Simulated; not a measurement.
### Question
CdTe (rock salt, Fm-3m) is relaxed with PBEsol in a plane-wave PAW code. What lattice parameters of the conventional cell result?

### Answer
a = 5.998 Å.

### Question
Is it a metal or does it have a gap at this level?

### Answer
No gap at this level.

This is a known high-pressure phase of the composition, computed here at zero pressure and temperature. Symmetry was held in the PBEsol relaxation; whether a distortion lowers the energy is not shown. Scalar-relativistic: spin–orbit coupling is off unless named, which matters more the heavier the elements.

Potentials: the earlier of the program's two PAW sets. The files were generated under PBE; for other functionals the program regenerates the frozen cores, and for LDA and PBEsol the local potential too.
